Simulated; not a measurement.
Q: LiBeSb in space group P6_3mc (No. 186; Li on 2a, Be on 2b, Sb on 2b) is relaxed with r²SCAN in a plane-wave PAW code. What lattice parameters of the conventional cell result?

A: a = 4.161 Å, c = 6.771 Å.

Q: Give the free coordinates with the occupied sites.

A: In one choice of origin and axes:

```
atom  site  symmetry       x       y       z
----  ----  --------  ------  ------  ------
Li      2a       3m.  0.0000  0.0000  0.1546
Be      2b       3m.  0.3333  0.6667  0.0060
Sb      2b       3m.  0.3333  0.6667  0.3894
```

Q: Is it a metal or does it have a gap at this level?

A: A gap of 1.13 eV, indirect.

The workflow started from a Materials Project entry (that database holds measured and hypothetical structures alike); the Crystallography Open Database files this formula in space group No. 186, but the cells were not matched. Its standing as an ambient phase is unchecked. The r²SCAN relaxation kept the symmetry of its start; of distortions, only those at the zone centre were tested. Scalar-relativistic: spin–orbit coupling is off unless named, which matters more the heavier the elements.

Potentials: the later of the program's two PAW sets.
